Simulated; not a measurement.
HfSi:
```yaml
crystal:
  lattice:
    - [3.25072, 0.00000, 0.00000]
    - [0.00000, 3.25072, 0.00000]
    - [0.00000, 0.00000, 3.25072]
  atoms:
    - { symbol: Hf, position: [0.00000, 0.00000, 0.00000] }
    - { symbol: Si, position: [0.50000, 0.50000, 0.50000] }
```

Relaxed with PBEsol. Special points in fractions of this cell's reciprocal vectors: Γ (0.000, 0.000, 0.000); X (0.000, 0.500, 0.000); M (0.500, 0.500, 0.000); R (0.500, 0.500, 0.500).

Task: List the band energies nearest the Fermi level at these points for plane-wave PAW PBEsol with spin–orbit coupling.

Result: In eV from the Fermi level; about four levels below and three above (degenerate sets whole), none deeper than 8.9 eV; points with the same levels are listed once.

```csv
k,below,above
Γ,-1.94 -1.94 -1.94 -1.94,1.67 1.67 2.18 2.18 2.18 2.18
X,-0.56 -0.56 -0.40 -0.40,4.45 4.45 5.24 5.24
M,-2.76 -2.76 -2.22 -2.22,1.31 1.31 1.47 1.47
R,-4.66 -4.66 -4.31 -4.31,2.38 2.38 3.92 3.92 3.92 3.92
```

Space group Pm-3m (CsCl type). A made-up cell: these elements were put on the sites of a structure type; neither database checked (COD, Materials Project) lists it. COD files the formula under space group No. 62, so this cell is another polymorph or a model. Its standing as an ambient phase is unchecked. The PBEsol relaxation kept the symmetry of its start. At this level the phase is mechanically unstable. No spin polarisation was allowed.

Potentials: the earlier of the program's two PAW sets. The files were generated under PBE; for other functionals the program regenerates the frozen cores, and for LDA and PBEsol the local potential too.
